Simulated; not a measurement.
A geometry of SiO₂ away from equilibrium: step 3 of the relaxation of a generated cell, SiO2 built in the polar-ZrO2 structure type. Method: PBEsol (plane waves to 420 eV, PAW, scalar-relativistic). Γ-centred k-mesh 4×4×4 on the run's cell (coarser than for final values), Fermi–Dirac smearing 0.05 eV. The plane waves were selected for a different cell earlier on the path.

```
SiO2
1.0
    4.68426     0.00000     0.00000
    0.00000     4.19774     0.00000
    0.00000     0.00000     4.51051
Si O
4 8
Direct
  0.05747   0.25641   0.25749
  0.94253   0.74359   0.75749
  0.55747   0.74359   0.25749
  0.44253   0.25641   0.75749
  0.37945   0.06814   0.12929
  0.62055   0.93186   0.62929
  0.87945   0.93186   0.12929
  0.12055   0.06814   0.62929
  0.19919   0.53876   0.96921
  0.80081   0.46124   0.46921
  0.69919   0.46124   0.96921
  0.30081   0.53876   0.46921
```

**Question.** What forces act on the atoms (eV/Å)?

**Answer.** 
```tsv
atom	Fx	Fy	Fz
Si1	1.26	0.92	1.24
Si2	-1.26	-0.92	1.24
Si3	1.26	-0.92	1.24
Si4	-1.26	0.92	1.24
O5	-0.47	-0.70	-0.24
O6	0.47	0.70	-0.24
O7	-0.47	0.70	-0.24
O8	0.47	-0.70	-0.24
O9	-1.21	-1.66	-1.00
O10	1.21	1.66	-1.00
O11	-1.21	1.66	-1.00
O12	1.21	-1.66	-1.00
```

The path ends in Pbcn (No. 60). No spin polarisation in the result.

The run could not lose the symmetry of its start.

The first start was generated by placing the elements on the sites of a structure type. Materials Project lists a structure of SiO2 in the same space group, Pbcn (No. 60); the sites were not compared with it, nor with measured phases. Known forms of SiO2 include space group No. 92, 136, 152, 154.
